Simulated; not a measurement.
Ga$_{2}$PN in space group P3m1 (No. 156; Ga on 1a, Ga on 1c, P on 1a, N on 1c) under volume change, plane-wave PAW r²SCAN, shape and atoms relaxed at each volume.

| V (Å³/atom) | E − E(relaxed) (meV/atom) | P (GPa) |
|---|---|---|
| 14.200 | 53.9 | 13.36 |
| 14.668 | 22.6 | 8.17 |
| 15.136 | 5.3 | 3.76 |
| 15.605 | 0.0 | 0.00 |
| 16.073 | ? | ? |
| 16.541 | 18.2 | -5.91 |
| 17.009 | ? | ? |

Q: Complete the blanks.

A: 
- 16.073, E − E(relaxed) (meV/atom): 4.8
- 16.073, P (GPa): -3.19
- 17.009, E − E(relaxed) (meV/atom): 38.9
- 17.009, P (GPa): -8.21

Q: What does a third-order Birch–Murnaghan fit give for V₀, B₀ and B′?

A: V₀ = 15.60 Å³/atom, B₀ = 115 GPa, B′ = 4.4.

The start of the workflow was typed in or built on a structure type; neither database checked (COD, Materials Project) lists it. Whether it is the stable phase at ambient conditions was not checked. The cell was relaxed with r²SCAN under the symmetry of its start; its stability against distortions is not shown here.

Potentials: the earlier of the program's two PAW sets. The files were generated under PBE; for other functionals the program regenerates the frozen cores, and for LDA and PBEsol the local potential too.
